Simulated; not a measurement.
**Y₃Be₂ and its competing phases**

All numbers below come from DFT PBE, scalar-relativistic, plane waves, PAW. All cells share a 420 eV cutoff and Γ-centred k meshes spaced at most about 0.3 Å⁻¹ (about 0.25 or finer for metals, 2π included). No spin polarisation.

The zero of energy is the elements' standard structures at the same level; no fitted shifts are applied.

These are static total energies at zero pressure.

The competitors are the elements and 1 reference phase of this chemical system (from databases or known types: YBe13), relaxed at the same level; other known phases may be missing.

The candidate was reached from: random cell.

```cif
data_structure
_symmetry_space_group_name_H-M 'Pm-3m'
_symmetry_Int_Tables_number 221
_cell_length_a 5.1486
_cell_length_b 5.1486
_cell_length_c 5.1486
_cell_angle_alpha 90.000
_cell_angle_beta 90.000
_cell_angle_gamma 90.000
_cell_volume 136.48
loop_
_atom_site_label
_atom_site_type_symbol
_atom_site_symmetry_multiplicity
_atom_site_Wyckoff_symbol
_atom_site_fract_x
_atom_site_fract_y
_atom_site_fract_z
_atom_site_occupancy
Y1 Y 3 c 0.00000 0.50000 0.50000 1
Be1 Be 1 a 0.00000 0.00000 0.00000 1
Be2 Be 1 b 0.50000 0.50000 0.50000 1
```

Task: Into what would it decompose?

Result: Its formation energy is 0.618 eV/atom. The lowest competing mixture at this composition is this:

| phase | space group | source | share of atoms | ΔE_f (eV/atom) |
| --- | --- | --- | --- | --- |
| Y | - | element | 0.5692 | 0.000 |
| YBe13 | Fm-3c (No. 226) | Materials Project | 0.4308 | -0.186 |

The mixture lies at -0.080 eV/atom, and the candidate lies 0.70 eV/atom above it. The candidate matches no cell in the subsets of the Crystallography Open Database and the Materials Project at hand. The margin is far too high for a likely synthesis.
